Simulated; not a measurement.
CeSiPd: settings compared

input.yaml:

```yaml
crystal:
  lattice:
    - [4.122415, 0.0, 0.0]
    - [0.0, 4.122415, 0.0]
    - [0.0, 0.0, 6.881926]
  atoms:
    - { symbol: Ce, position: [0.25, 0.25, 0.679] }
    - { symbol: Ce, position: [0.75, 0.75, 0.321] }
    - { symbol: Si, position: [0.25, 0.25, 0.175] }
    - { symbol: Si, position: [0.75, 0.75, 0.825] }
    - { symbol: Pd, position: [0.75, 0.25, 0.0] }
    - { symbol: Pd, position: [0.25, 0.75, 0.0] }
  symmetry: { tolerance: 0.0003 }
kpoints:
  mp_grid: { grid: [5, 5, 3], shift: [0, 0, 0] }
magnetization:
  spin_polarized: false
scf:
  occupations: { method: methfessel_paxton, width: 0.0128 }
hamiltonian:
  pseudopotentials: { kind: paw }
  xc: r2scan
basis:
  ecutwfc: 500
output:
  forces: true
  stress: true
  eigenvalues: true
```

The command:

```bash
dft run input.yaml --threads 1 --pin off --max-ram 2560MiB --backend cpu --events-out ev --progress --plain --runs-dir out
```

Origin of the cell: a known structure type with other elements, at an estimated volume, so it need not be a known compound.

Output of this run (shortened):

```
band count auto-derived: 53, from the close of a first SCF at 41 (N_el = 68.0; filled up to band 34; 41 by the electrons, moments and atoms)
Pseudopotentials: kind: paw
Pseudopotential: Ce, paw, valence charge 12, recommended cutoff 500 eV (meta_gga), Ce.paw
Pseudopotential: Si, paw, valence charge 4, recommended cutoff 500 eV (meta_gga), Si.paw
Pseudopotential: Pd, paw, valence charge 18, recommended cutoff 500 eV (meta_gga), Pd.paw
Functional definition: r2SCAN
  exchange = r2scan_x(k0 = k0, k1 = k1, a1 = a1)
  correlation = r2scan_c
Crystal: 6 atoms, lattice volume = 116.954 Å³
Basis set: ecut = 500 eV, 3001 PW (Γ), exchange–correlation on 128×128×216 points (64 copies of the dense FFT grid, shifted against one another)
Bands: 41, of which v1, the nominal top of the filled ones, is band 34 counted from 1 (33 counted from 0)
[… 12 lines left out …]
Initial density: superposition of atomic densities (chi_scale 0.1, normalization cell, long waves kept (reshape's long-wave potential 0.10 eV rms))
Functional: x = r2scan, c = r2scan; τ floored in thin density (d = 2e-4 eV/Å³)
SCF iter   1: F=—  HF=-28464.561684 eV  Δρ=3.54e-1  dr2=3.33e2  dr2_τ=6.83e0
SCF iter   2: F=—  HF=-28447.759491 eV  S|Δr|=    0.00e0  Δρ=2.30e-1  dr2=9.66e1  dr2_τ=1.35e1  defer=27
SCF iter   3: F=—  HF=-28433.122026 eV  S|Δr|=    0.00e0  Δρ=8.13e-2  dr2=9.96e0  dr2_τ=5.12e-1  defer=35
SCF iter   4: F=—  HF=-28434.074141 eV  S|Δr|=    0.00e0  Δρ=1.72e-1  dr2=5.14e1  dr2_τ=3.89e-1  defer=30  recentre
SCF iter   5: F=—  HF=-28432.703387 eV  S|Δr|=    0.00e0  Δρ=3.79e-2  dr2=2.46e0  dr2_τ=3.33e-1  defer=18
[… 6 lines left out …]
SCF iter  12: F=—  HF=-28432.631808 eV  S|Δr|=    0.00e0  Δρ=2.36e-4  dr2=8.65e-5  dr2_τ=6.67e-7  defer=26
SCF iter  13: F=—  HF=-28432.631806 eV  S|Δr|=    0.00e0  Δρ=4.03e-5  dr2=2.07e-6  dr2_τ=5.38e-8  defer=26
SCF iter  14: F=—  HF=-28432.631806 eV  S|Δr|=    0.00e0  Δρ=1.33e-5  dr2=3.10e-7  dr2_τ=1.46e-8  defer=25
SCF iter  15: F=—  HF=-28432.631807 eV  S|Δr|=    0.00e0  Δρ=1.38e-5  dr2=2.75e-7  dr2_τ=2.18e-9
SCF iter  16: F=-28432.631807 eV  HF=-28432.631807 eV  S|Δr|=    0.00e0  Δρ=3.68e-6  dr2=2.36e-8  dr2_τ=5.00e-10
SCF 2 converged in 3 iterations: F = -28432.631807 eV  dr2 = 2.50e-8
SCF converged after 19 iterations (16 of them on 41 bands)
Stability not checked: this state was not tested for a lower state beside it, because cold or Methfessel-Paxton smearing, or corrected tetrahedra, fill the levels in a way that the test cannot read (fill_not_monotonic; […]
Free energy (F): -28432.631807 eV
Harris-Foulkes:  -28432.631807 eV  (|F-HF|=1.79e-8)
Internal energy: -28432.631502 eV  (E = F + TS)
E sigma→0 (E₀):  -28432.631730 eV
Entropy (-TS):   -0.000304 eV (-0.051 meV/atom)
Fermi energy:    15.240441 eV
--- Per-component energies (eV) ---
  E_band       = -461.713497
  E_kinetic    = 1876.198114
  E_local      = -7778.455127  (includes V_loc(G=0)·N_el)
  E_nonlocal   = 380.756555
  E_hartree    = 3365.460974
  E_xc         = -873.807864
  E_vxc        = -1138.739951  (∫ρ·V_xc dr)
  E_paw        = -19569.671037  (= ΣΔE_a)
  E_vpaw       = -602.132711  (= ΣTr[D̂ρ^β])
  E_aug_tail   = 0.000225  (compensation charges beyond the density's cutoff)
  E_vtau       = 69.740078  (kinetic-family band-sum trace: ∫τ·v_τ [+ j·A + Jᵃ·Aᵃ] dr)
  E_ewald      = -5832.221056
  E_core_change = -0.892286  (= ΣΔE_core)
  E_smearing   = -0.000304  (= −TS)
  Σ components = -28432.631807   (vs F -28432.631807, Δ=0.00e0)
--- Forces (eV/Å), atoms counted from 1 ---
  atom   1  Ce    -0.000000     0.000000    -1.505756
  atom   2  Ce    -0.000000     0.000000     1.505756
  atom   3  Si     0.000000     0.000000     2.227980
  atom   4  Si     0.000000     0.000000    -2.227980
  atom   5  Pd     0.000000     0.000000     0.000000
  atom   6  Pd     0.000000     0.000000    -0.000000
  max |Σ_I F_I| component: 1.52e-18 eV/Å
--- Stress (GPa, compression-positive) ---
       11.611358       0.000000       0.000000
        0.000000      11.611358       0.000000
        0.000000       0.000000      10.665653
  P = ⅓ Tr σ = 11.2961 GPa (112.961 kbar)
```

The same input was run again with these changes:

1. `scf.occupations.method` methfessel_paxton → gaussian; `scf.occupations.width` 0.0128 → 0.05; `scf.eigensolver.kind` default → davidson; `basis.precision` default → f64
2. `scf.initial_density.chi_scale` default → 0.1
3. `scf.occupations.method` methfessel_paxton → tetrahedron_uncorrected; `scf.occupations.width` 0.0128 → default; `hamiltonian.xc` r2scan → pbe
4. `kpoints.mp_grid.shift` [0, 0, 0] → [0.5, 0.5, 0.5]

```csv
run,end,SCF iterations,P (GPa),max force component (eV/Å),moment (μB),ΔE(σ→0) (meV/atom)
base,converged,19,11.30,2.228,–,0
1,converged,19,11.37,2.247,–,0.02
2,converged,19,11.30,2.228,–,0.00
3,converged,17,12.92,2.366,–,–
4,converged,21,11.92,2.204,–,6.12
```

Energies are compared only where functional, datasets, charge and starting cell are the same.

Caveats of the base run: f shells without a U or exact exchange are poorly placed; no spin polarisation, so a magnetic state may lie lower; no spin-orbit coupling, though heavy elements are present; the k mesh is coarse if the cell is a metal.

The base run took 31 s of wall time on 1 CPU thread(s) of a shared host, from the program's own first density.
